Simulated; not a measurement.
Consider the following.

AlCo:
```cif
data_AlCo
_chemical_formula_sum 'Co1 Al1'
_space_group_name_H-M_alt 'P 1'
_space_group_IT_number 1
_cell_length_a 3.34588
_cell_length_b 3.34588
_cell_length_c 3.34588
_cell_angle_alpha 60.000
_cell_angle_beta 60.000
_cell_angle_gamma 60.000
loop_
_space_group_symop_operation_xyz
  'x, y, z'
loop_
_atom_site_label
_atom_site_type_symbol
_atom_site_fract_x
_atom_site_fract_y
_atom_site_fract_z
_atom_site_occupancy
Co1 Co 0.00000 0.00000 0.00000 1
Al1 Al 0.50000 0.50000 0.50000 1
```

This is the PBEsol-relaxed structure.

Q: All from DFT-PBEsol with PAW potentials, unless another level is named. Give the density of states at the Fermi level.

A: 0.47 states/eV per atom (mean over ±0.08 eV).

Q: Predict the formation energy from the elements (no fitted shifts).

A: 0.27 eV/atom.

Space group Fm-3m (rock salt). The start of the workflow was typed in or built on a structure type; neither database checked (COD, Materials Project) lists it. Its standing as an ambient phase is unchecked. Symmetry was held in the PBEsol relaxation. At this level the phase is mechanically unstable. The workflow began spin-polarised and lost its moments. Its formation energy is positive at this level, so the cell may be metastable or incomplete. The references are the lowest solids computed at this level, not always the standard phases.

Potentials: the earlier of the program's two PAW sets. The files were generated under PBE; for other functionals the program regenerates the frozen cores, and for LDA and PBEsol the local potential too.
